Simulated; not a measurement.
TaN₄Si₂:
```yaml
crystal:
  lattice:
    - [2.96705, 0.00000, 0.00000]
    - [-1.48353, 2.56954, 0.00000]
    - [0.00000, 0.00000, 40.00000]
  atoms:
    - { symbol: N, position: [0.33333, 0.66667, 0.41251] }
    - { symbol: Si, position: [0.66667, 0.33333, 0.42476] }
    - { symbol: N, position: [0.66667, 0.33333, 0.46853] }
    - { symbol: Ta, position: [0.00000, 0.00000, 0.50000] }
    - { symbol: N, position: [0.66667, 0.33333, 0.53147] }
    - { symbol: Si, position: [0.66667, 0.33333, 0.57524] }
    - { symbol: N, position: [0.33333, 0.66667, 0.58749] }
```
The layer is periodic in x and y and isolated along z.

Relaxed with PBE.

**Question.** All from DFT-PBE with PAW potentials, unless another level is named. Give the dynamical stability at Γ.

**Answer.** no clearly imaginary mode.

**Question.** Next, the highest zone-centre frequency?

**Answer.** 991 cm^-1.

Space group P-6m2 (MA2Z4 (prismatic core, outer Z over the empty site)-type). The layer was typed in or built on a layer type; whether it exists free-standing was not checked. Symmetry was held in the PBE relaxation. The workflow began spin-polarised and lost its moments. The cell computed holds a single Ta atom, so no antiferromagnetic order was within reach. As this level gives no gap, phonon frequencies hold no LO–TO term and depend on the k-mesh and smearing (Fermi–Dirac, 0.1 eV here). Spin–orbit coupling is left out wherever it is not named.

Potentials: the later of the program's two PAW sets.
